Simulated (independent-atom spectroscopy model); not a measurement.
Microprobe k-ratios of Cs₄PbCl₆

Material: Cs₄PbCl₆, density 3.723 g/cm³ (from a DFT-relaxed cell). k-ratios are calculated against notional pure-element standards by Monte Carlo with 8000 tracks; absorption is included, secondary fluorescence is not, and H to Be give no line.

Beam 15 keV at normal incidence, take-off angle 52.5°.

```csv
line,mass share (%),k-ratio,k / mass fraction,escaping fraction,mean depth (nm)
Cs Lα,55.9,0.508,0.91,0.90,410
Pb Mα,21.8,0.183,0.84,0.80,470
Cl Kα,22.4,0.219,0.98,0.78,460
```

Run: 0.77 s of CPU time on 1 thread of Intel(R) Xeon(R) Processor @ 2.60GHz (shared host), peak memory 0.87 GiB. The time includes the standards where they had not yet been cached.
